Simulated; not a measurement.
Geometry optimisation: input, command and trajectory.

```yaml
crystal:
  lattice:
    - [4.4053169812, 0.0, 0.0]
    - [-2.2026584906, 3.8151164175, 0.0]
    - [0.0, 0.0, 6.8073075553]
  atoms:
    - { symbol: "Y", position: [0.0, 0.0, 0.0] }
    - { symbol: Ga, position: [0.3333333333, 0.6666666667, 0.6461121655] }
    - { symbol: Ga, position: [0.6666666667, 0.3333333333, 0.3538878345] }
    - { symbol: Sn, position: [0.3333333333, 0.6666666667, 0.2561357454] }
    - { symbol: Sn, position: [0.6666666667, 0.3333333333, 0.7438642546] }
basis:
  ecutwfc: 420
kpoints:
  mp_grid: { grid: [12, 12, 6] }
hamiltonian:
  xc: pbesol
scf:
  occupations: { method: gaussian, width: 0.1 }
output:
  forces: true
  stress: true
  eigenvalues: true
relax:
  adjacent_minimum: "off"
  f_tol: 0.01
  max_steps: 60
  cell: { stress_tol: 0.1 }
```

```bash
dft run input.yaml --threads 1 --pin off --max-ram 2560MiB --backend cpu --events-out ev --progress --plain --runs-dir out
```

The calculation used an electronic-structure code, DFT PBEsol, scalar-relativistic, plane waves, PAW.

Of 11 frames 10 are shown, positions in Å and forces in eV/Å; the SCF threshold varies from step to step. Steps run on the plane waves of an earlier cell, with a Pulay correction in the pressure. The basis is chosen afresh for the last frame, the zero of the energies, and at times for earlier ones too; energy and pressure can step there, also at an unchanged geometry. Where two frames share a geometry here, they differ by under 2 meV/atom and 0.3 GPa. The mark taken_back stands on steps that the optimiser undid.

```xyz
5
Lattice="4.4053 0.0000 0.0000 -2.2027 3.8151 0.0000 0.0000 0.0000 6.8073" Properties=species:S:1:pos:R:3:forces:R:3 pbc="T T T" step=1 free_energy_over_end_meV_per_atom=101.22 pressure_GPa=6.40
Y     0.0000    0.0000    0.0000    0.0000    0.0000    0.0000
Ga    0.0000    2.5434    4.3983    0.0000    0.0000    0.3477
Ga    2.2027    1.2717    2.4090    0.0000    0.0000   -0.3477
Sn    0.0000    2.5434    1.7436    0.0000    0.0000   -0.3631
Sn    2.2027    1.2717    5.0637    0.0000    0.0000    0.3631
5
Lattice="4.6220 0.0000 0.0000 -2.3110 4.0028 0.0000 0.0000 0.0000 6.8139" Properties=species:S:1:pos:R:3:forces:R:3 pbc="T T T" step=2 free_energy_over_end_meV_per_atom=45.35 pressure_GPa=-1.04
Y     0.0000    0.0000    0.0000    0.0000    0.0000    0.0000
Ga    0.0000    2.6685    4.5034    0.0000    0.0000   -0.0082
Ga    2.3110    1.3343    2.3105    0.0000    0.0000    0.0082
Sn    0.0000    2.6685    1.7297    0.0000    0.0000    0.0995
Sn    2.3110    1.3343    5.0841    0.0000    0.0000   -0.0995
5
Lattice="4.6426 0.0000 0.0000 -2.3213 4.0206 0.0000 0.0000 0.0000 6.6312" Properties=species:S:1:pos:R:3:forces:R:3 pbc="T T T" step=3 free_energy_over_end_meV_per_atom=38.07 pressure_GPa=-0.27
Y     0.0000    0.0000    0.0000    0.0000    0.0000    0.0000
Ga    0.0000    2.6804    4.4223    0.0000    0.0000    0.0553
Ga    2.3213    1.3402    2.2088    0.0000    0.0000   -0.0553
Sn    0.0000    2.6804    1.6777    0.0000    0.0000    0.1720
Sn    2.3213    1.3402    4.9535    0.0000    0.0000   -0.1720
5
Lattice="4.7034 0.0000 0.0000 -2.3517 4.0733 0.0000 0.0000 0.0000 6.2994" Properties=species:S:1:pos:R:3:forces:R:3 pbc="T T T" step=4 free_energy_over_end_meV_per_atom=26.70 pressure_GPa=0.66
Y     0.0000    0.0000    0.0000    0.0000    0.0000    0.0000
Ga    0.0000    2.7155    4.3492    0.0000    0.0000    0.2247
Ga    2.3517    1.3578    1.9503    0.0000    0.0000   -0.2247
Sn    0.0000    2.7155    1.6568    0.0000    0.0000    0.1186
Sn    2.3517    1.3578    4.6426    0.0000    0.0000   -0.1186
5
Lattice="4.7410 0.0000 0.0000 -2.3705 4.1059 0.0000 0.0000 0.0000 6.1380" Properties=species:S:1:pos:R:3:forces:R:3 pbc="T T T" step=5 free_energy_over_end_meV_per_atom=17.87 pressure_GPa=0.65
Y     0.0000    0.0000    0.0000    0.0000    0.0000    0.0000
Ga    0.0000    2.7372    4.4118    0.0000    0.0000    0.1248
Ga    2.3705    1.3686    1.7262    0.0000    0.0000   -0.1248
Sn    0.0000    2.7372    1.7146    0.0000    0.0000    0.1166
Sn    2.3705    1.3686    4.4234    0.0000    0.0000   -0.1166
5
Lattice="4.6734 0.0000 0.0000 -2.3367 4.0473 0.0000 0.0000 0.0000 6.3380" Properties=species:S:1:pos:R:3:forces:R:3 pbc="T T T" step=7 free_energy_over_end_meV_per_atom=0.41 pressure_GPa=-0.06
Y     0.0000    0.0000    0.0000    0.0000    0.0000    0.0000
Ga    0.0000    2.6982    4.7638    0.0000    0.0000   -0.0191
Ga    2.3367    1.3491    1.5742    0.0000    0.0000    0.0191
Sn    0.0000    2.6982    1.9741    0.0000    0.0000    0.0358
Sn    2.3367    1.3491    4.3638    0.0000    0.0000   -0.0358
5
Lattice="4.6610 0.0000 0.0000 -2.3305 4.0365 0.0000 0.0000 0.0000 6.3536" Properties=species:S:1:pos:R:3:forces:R:3 pbc="T T T" step=8 free_energy_over_end_meV_per_atom=0.53 pressure_GPa=0.13 taken_back
Y     0.0000    0.0000    0.0000    0.0000    0.0000    0.0000
Ga    0.0000    2.6910    4.7842    0.0000    0.0000    0.0519
Ga    2.3305    1.3455    1.5693    0.0000    0.0000   -0.0519
Sn    0.0000    2.6910    2.0113    0.0000    0.0000   -0.0877
Sn    2.3305    1.3455    4.3423    0.0000    0.0000    0.0877
5
Lattice="4.6613 0.0000 0.0000 -2.3307 4.0368 0.0000 0.0000 0.0000 6.3660" Properties=species:S:1:pos:R:3:forces:R:3 pbc="T T T" step=9 free_energy_over_end_meV_per_atom=0.29 pressure_GPa=0.01
Y     0.0000    0.0000    0.0000    0.0000    0.0000    0.0000
Ga    0.0000    2.6912    4.7867    0.0000    0.0000    0.0093
Ga    2.3307    1.3456    1.5793    0.0000    0.0000   -0.0093
Sn    0.0000    2.6912    1.9980    0.0000    0.0000    0.0047
Sn    2.3307    1.3456    4.3680    0.0000    0.0000   -0.0047
5
Lattice="4.6631 0.0000 0.0000 -2.3315 4.0383 0.0000 0.0000 0.0000 6.3599" Properties=species:S:1:pos:R:3:forces:R:3 pbc="T T T" step=10 free_energy_over_end_meV_per_atom=0.26 pressure_GPa=0.00
Y     0.0000    0.0000    0.0000    0.0000    0.0000    0.0000
Ga    0.0000    2.6922    4.7887    0.0000    0.0000    0.0004
Ga    2.3315    1.3461    1.5712    0.0000    0.0000   -0.0004
Sn    0.0000    2.6922    1.9989    0.0000    0.0000    0.0007
Sn    2.3315    1.3461    4.3609    0.0000    0.0000   -0.0007
5
Lattice="4.6631 0.0000 0.0000 -2.3315 4.0383 0.0000 0.0000 0.0000 6.3599" Properties=species:S:1:pos:R:3:forces:R:3 pbc="T T T" step=11 free_energy_over_end_meV_per_atom=0.00 pressure_GPa=0.00
Y     0.0000    0.0000    0.0000    0.0000    0.0000    0.0000
Ga    0.0000    2.6922    4.7887    0.0000    0.0000    0.0002
Ga    2.3315    1.3461    1.5712    0.0000    0.0000   -0.0002
Sn    0.0000    2.6922    1.9989    0.0000    0.0000    0.0007
Sn    2.3315    1.3461    4.3609    0.0000    0.0000   -0.0007
```

The run took 5.4 min on 1 thread of Arm Neoverse V2, on a shared host, peak memory 0.65 GiB.